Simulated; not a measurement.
An unnamed-code run. Input:

Unnamed-code input:
```yaml
crystal:
  lattice:
    - [0.0, 3.2629858244, 3.2629858244]
    - [3.2629858244, 0.0, 3.2629858244]
    - [3.2629858244, 3.2629858244, 0.0]
  atoms:
    - { symbol: Sr, position: [0.0, 0.0, 0.0] }
    - { symbol: Te, position: [0.5, 0.5, 0.5] }
kpoints:
  mp_grid: { grid: [7, 7, 7] }
  band_path:
    path:
      - [[0.0, 0.0, 0.0], [0.5, 0.0, 0.5], [0.625, 0.25, 0.625]]  # Γ-X-U
      - [[0.375, 0.375, 0.75], [0.0, 0.0, 0.0], [0.5, 0.5, 0.5], [0.5, 0.25, 0.75], [0.5, 0.0, 0.5]]  # K-Γ-L-W-X
      - [VBM, CBM]
    npoints: 18
basis: { xc_grid: 2 }
hamiltonian:
  xc: lda
  pseudopotentials: { kind: paw }
scf:
  n_extra_bands: 8
  convergence: { dr2_threshold: 0.0000000001 }
  occupations: { method: fixed }
checkpoint: { write: static.run }
output:
  forces: true
  stress: true
  eigenvalues: true
  cutoff_correction: 700 eV
  dos:
    e_range: [-15.0, 12.0]
    de: 0.05
    nscf_kmesh: { grid: [11, 11, 11] }
    projected: { site_lists: { cell: [Sr, Te] } }
```

Output (shortened):

```
Pseudopotentials: kind: paw
Pseudopotential: Sr, paw, valence charge 10
Pseudopotential: Te, paw, valence charge 16
Functional definition: SPW92
Crystal: 2 atoms, lattice volume = 69.483 Å³
Basis set: ecut = 420 eV, 1363 PW (Γ), exchange–correlation on 64×64×64 points (8 copies of the dense FFT grid, shifted against one another)
Bands: 21, of which v1, the nominal top of the filled ones, is band 13 counted from 1 (12 counted from 0)
Symmetry: 48 space group operations
Space group: Fm-3m (ITA 225), of the structure as read, at distance tolerance 4.1e-5 Å
k-points: 20 of 343
PAW frozen core: Sr, regenerated for the run's functional, and the local potential with it
PAW frozen core: Te, regenerated for the run's functional, and the local potential with it
Initial wavefunctions: pseudopotential atomic-orbital guess
Eigensolver: davidson
Functional: x = slater, c = lda
SCF iter   1: F=—  HF=-10275.085911 eV  |F-HF|=—  |Δ(HF+E_count)|=         —  Δρ=4.29e-3  dr2=4.54e-3  ethr=1.77e-3  ⟨swp⟩=6.0  Hψ=2028  notcnv=0  defer=93
all-band conjugate gradients solve this SCF's bands
preconditioner: auto → none
SCF iter   2: F=—  HF=-10275.084944 eV  |F-HF|=—  |Δ(HF+E_count)|=   9.67e-4  Δρ=1.97e-3  dr2=9.66e-4  ethr=1.75e-5  ⟨swp⟩=2.9  Hψ=847  notcnv=0  defer=115
SCF iter   3: F=—  HF=-10275.084918 eV  |F-HF|=—  |Δ(HF+E_count)|=   2.57e-5  Δρ=1.50e-4  dr2=8.17e-6  ethr=3.72e-6  ⟨swp⟩=2.2  Hψ=566  notcnv=0  defer=115
SCF iter   4: F=—  HF=-10275.084922 eV  |F-HF|=—  |Δ(HF+E_count)|=   3.96e-6  Δρ=2.60e-5  dr2=6.98e-7  ethr=3.14e-8  ⟨swp⟩=2.0  Hψ=634  notcnv=0  defer=79
SCF iter   5: F=—  HF=-10275.084922 eV  |F-HF|=—  |Δ(HF+E_count)|=   6.60e-7  Δρ=1.12e-5  dr2=2.14e-7  ethr=2.68e-9  ⟨swp⟩=2.0  Hψ=634  notcnv=0  defer=59
SCF iter   6: F=—  HF=-10275.084921 eV  |F-HF|=—  |Δ(HF+E_count)|=   8.73e-8  Δρ=3.05e-6  dr2=1.48e-8  ethr=8.21e-10  ⟨swp⟩=2.5  Hψ=531  notcnv=0  defer=59
SCF iter   7: F=—  HF=-10275.084921 eV  |F-HF|=—  |Δ(HF+E_count)|=   6.58e-9  Δρ=5.23e-7  dr2=3.99e-10  ethr=5.70e-11  ⟨swp⟩=3.0  Hψ=593  notcnv=0  defer=59
SCF iter   8: F=-10275.084921 eV  HF=-10275.084921 eV  |F-HF|=1.27e-11  |Δ(HF+E_count)|=  1.80e-10  Δρ=9.12e-8  dr2=1.39e-11  ethr=1.00e-12  ⟨swp⟩=14.6  Hψ=2864  notcnv=0
SCF 1 converged in 8 iterations: F = -10275.084921 eV  dr2 = 1.39e-11
NSCF: frozen V_eff on 16 k-points
NSCF: frozen V_eff on 16 k-points
NSCF: frozen V_eff on 14 k-points
NSCF: frozen V_eff on 5 k-points
NSCF: frozen V_eff on 5 k-points
NSCF: frozen V_eff on 5 k-points
NSCF: frozen V_eff on 5 k-points
NSCF: frozen V_eff on 3 k-points
NSCF: frozen V_eff on 129 k-points
NSCF: frozen V_eff on 56 k-points
SCF converged after 8 iterations
Free energy (F): -10275.084921 eV
Harris-Foulkes:  -10275.084921 eV  (|F-HF|=1.27e-11)
Internal energy: -10275.084921 eV  (E = F + TS)
E sigma→0 (E₀):  -10275.084921 eV
Estimated correction to a cutoff of 700 eV: -0.001422 eV
Fermi energy:    7.138208 eV
--- Per-component energies (eV) ---
  E_band       = -361.915503
  E_kinetic    = 428.863172
  E_local      = -2036.544602  (includes V_loc(G=0)·N_el)
  E_nonlocal   = -98.130090
  E_hartree    = 1019.660968
  E_xc         = -296.536033
  E_vxc        = -268.153961  (∫ρ·V_xc dr)
  E_paw        = -7107.901487  (= ΣΔE_a)
  E_vpaw       = -427.271636  (= ΣTr[D̂ρ^β])
  E_aug_tail   = -0.000162  (compensation charges beyond the density's cutoff)
  E_ewald      = -2185.469484
  E_core_change = 0.972797  (= ΣΔE_core)
  E_smearing   =  0.000000  (= −TS)
  E_closure    = 0.000000  (closes the sum)
  Σ components = -10275.084921   (vs F -10275.084921, Δ=0.00e0)
  [band-id]    e_kinetic+e_local+e_nonlocal+2·e_hartree+e_vxc+e_vpaw+e_augmentation_tail = -361.915343   (vs E_band -361.915503, Δ=1.60e-4)
--- Forces (eV/Å), atoms counted from 1 ---
  atom   1  Sr     0.00000000     0.00000000     0.00000000
  atom   2  Te     0.00000000     0.00000000     0.00000000
  max |Σ_I F_I| component: 0.0 eV/Å
--- Stress (GPa, compression-positive) ---
        0.001853       0.000000       0.000000
        0.000000       0.001853       0.000000
        0.000000       0.000000       0.001853
  P = ⅓ Tr σ = 0.0019 GPa (0.019 kbar)
  The stress holds the Pulay correction. Without it, at fixed plane waves, as pw.x and ABINIT print it: P = -0.0155 GPa
  The stress includes an estimate of the error left by incomplete SCF convergence (largest component  0.0000 GPa; it does not cover the PAW one-centre terms).
--- Band table (eV; the first three rows and the last of 20) ---
  k-point 0: bands = ["-28.0103", "-28.0103", "-27.9967", "-27.9967", "-27.9967", "-27.2525", "-9.2894", "-9.2894", "-9.2894", "-3.1338", "7.1382", "7.1382", "7.1382", "10.0375", "10.2569", "10.2569", "10.2569", "11.0192", "11.0192", "14.4980", "19.2839"]
  k-point 1: bands = ["-28.0103", "-28.0103", "-27.9967", "-27.9966", "-27.9966", "-27.2513", "-9.3252", "-9.2905", "-9.2905", "-3.0012", "6.2287", "6.8107", "6.8107", "10.1771", "10.5441", "10.5441", "11.1806", "11.6127", "11.6127", "15.2164", "17.4374"]
  k-point 2: bands = ["-28.0104", "-28.0104", "-27.9966", "-27.9964", "-27.9964", "-27.2486", "-9.4028", "-9.2928", "-9.2928", "-2.6853", "4.9433", "6.2689", "6.2689", "10.3260", "11.2590", "11.2590", "12.7612", "12.9877", "12.9877", "15.4411", "16.4132"]
  k-point 19: bands = ["-28.0152", "-28.0102", "-27.9965", "-27.9963", "-27.9960", "-27.2388", "-9.3832", "-9.3770", "-9.3310", "-2.4919", "5.1555", "5.3643", "5.8193", "10.4878", "11.5201", "11.9299", "13.0568", "13.2190", "14.4638", "15.8466", "15.9305"]
  band table: 21 of 21 bands, residual norms ≤ 1.0e-3 eV
```

Cost: about 7 core-seconds (a rough figure) on shared cores.

The cell was relaxed with LDA under the symmetry of its start. Spin–orbit coupling is left out wherever it is not named.

Potentials: the later of the program's two PAW sets.

The unnamed code is a plane-wave DFT program.
